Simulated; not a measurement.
TeO$_{2}$:
```xyz
12
Lattice="4.8436 0.0000 0.0000 0.0000 4.8460 0.0000 0.0000 0.0000 7.7038" Properties=species:S:1:pos:R:3 pbc="T T T"
Te     3.4876     2.2782     4.8149
Te     3.7778     2.5679     0.9630
Te     1.3560     4.7012     6.7409
Te     1.0658     0.1449     2.8889
O      0.5373     1.2689     1.4713
O      1.8845     3.5771     5.3232
O      4.3063     3.6920     2.3806
O      2.9591     1.1541     6.2325
O      4.7852     0.6722     4.3066
O      2.4802     4.1739     0.4547
O      0.0584     3.0952     7.2492
O      2.3634     1.7508     3.3972
```

Relaxed with r²SCAN. Special points in fractions of this cell's reciprocal vectors: Γ (0.000, 0.000, 0.000); X (0.500, 0.000, 0.000); S (0.500, 0.500, 0.000); Y (0.000, 0.500, 0.000); Z (0.000, 0.000, 0.500); U (0.500, 0.000, 0.500); R (0.500, 0.500, 0.500); T (0.000, 0.500, 0.500).

Task: List the band energies nearest the valence-band maximum at these points for r²SCAN in a plane-wave PAW code.

Result: In eV from the valence-band maximum; about four levels below and three above (degenerate sets whole), none deeper than 8.9 eV; points with the same levels are listed once.

```json
[
 {"k": "Γ", "below": "-0.99 -0.99 -0.90 -0.24", "above": "3.64 4.82 4.91 4.91"},
 {"k": "X", "below": "-0.87 -0.87 -0.14 -0.14", "above": "3.82 3.82 4.88 4.88"},
 {"k": "S", "below": "-1.15 -1.15 -0.40 -0.40", "above": "4.03 4.03 4.97 4.97"},
 {"k": "Z", "below": "-0.81 -0.81 -0.42 -0.42", "above": "4.33 4.33 5.10 5.10"},
 {"k": "U", "below": "-0.62 -0.62 -0.43 -0.43", "above": "4.19 4.19 4.20 4.20"},
 {"k": "R", "below": "-0.77 -0.77 -0.77 -0.77", "above": "4.56 4.56 4.56 4.56"},
 {"k": "T", "below": "-0.62 -0.62 -0.43 -0.43", "above": "4.19 4.19 4.19 4.19"}
]
```

Space group P4_12_12. The workflow started from a Materials Project entry (that database holds measured and hypothetical structures alike); the Crystallography Open Database files this formula in space group No. 92, but the cells were not matched. Its standing as an ambient phase is unchecked. Symmetry was held in the r²SCAN relaxation; its stability against distortions is not shown here. Point labels and valley counts follow the cell and symmetry of the run, lower than the named group. Spin–orbit coupling is left out wherever it is not named.

Potentials: the later of the program's two PAW sets.
